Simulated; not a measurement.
KNbO3:
```xyz
5
Lattice="3.9926 0.0000 0.0000 0.0000 3.9926 0.0000 0.0000 0.0000 4.2230" Properties=species:S:1:pos:R:3 pbc="T T T"
Nb     1.9963     1.9963     2.0734
O      1.9963     1.9963     0.2397
K      0.0000     0.0000     0.0363
O      1.9963     0.0000     2.2924
O      0.0000     1.9963     2.2924
```

Relaxed with PBE.

Map the valence electron density (e/Å³), cut off at 3 on the plane through (0.500, 0.500, 0.491) spanned by u = [0, 0, 1] and v = [1, 1, 0] in lattice vectors, from DFT-PBE with PAW potentials.

x is the fraction of u, y of v (the angle between them is 90°; rows are the nearest grid lines); atoms in the plane: Nb at (0.00, 0.00), O at (0.57, 0.00), K at (0.52, 0.50).
```
y \ x   0.000  0.0952  0.190  0.286  0.381  0.476  0.524  0.619  0.714  0.810  0.905   1.00
------  -----  ------  -----  -----  -----  -----  -----  -----  -----  -----  -----  -----
1.00     3.00    3.00   1.57  0.320  0.871   3.00   3.00   3.00   2.07   1.70   3.00   3.00
0.929    3.00    3.00  0.889  0.230  0.548   2.37   3.00   3.00   1.21   1.05   3.00   3.00
0.857    1.41   0.840  0.243  0.112  0.187  0.459  0.619  0.631  0.363  0.306  0.836   1.41
0.786   0.235   0.202  0.115  0.065  0.066  0.105  0.125  0.130  0.103  0.102  0.163  0.235
0.679   0.089   0.088  0.066  0.075  0.186  0.382  0.416  0.268  0.101  0.053  0.066  0.089
0.607   0.042   0.043  0.054  0.196  0.979   2.26   2.44   1.50  0.377  0.073  0.039  0.042
0.536   0.021   0.024  0.060  0.425   2.39   3.00   3.00   3.00  0.903  0.119  0.028  0.021
0.464   0.021   0.024  0.060  0.425   2.39   3.00   3.00   3.00  0.903  0.119  0.028  0.021
0.393   0.042   0.043  0.054  0.196  0.979   2.26   2.44   1.50  0.377  0.073  0.039  0.042
0.321   0.089   0.088  0.066  0.075  0.186  0.382  0.416  0.268  0.101  0.053  0.066  0.089
0.214   0.235   0.202  0.115  0.065  0.066  0.105  0.125  0.130  0.103  0.102  0.163  0.235
0.143    1.41   0.840  0.243  0.112  0.187  0.459  0.619  0.631  0.363  0.306  0.836   1.41
0.0714   3.00    3.00  0.889  0.230  0.548   2.37   3.00   3.00   1.21   1.05   3.00   3.00
0.000    3.00    3.00   1.57  0.320  0.871   3.00   3.00   3.00   2.07   1.70   3.00   3.00
```

The density is the valence pseudo-density with augmentation charge, so density and ELF within about 1 Å of a nucleus are not all-electron values.

Space group P4mm. This is a known high-temperature phase of the composition, computed here at zero pressure and temperature. The PBE relaxation kept the symmetry of its start. At this level the phase is dynamically unstable (imaginary phonons). The run is not spin-polarised.

Potentials: the later of the program's two PAW sets.
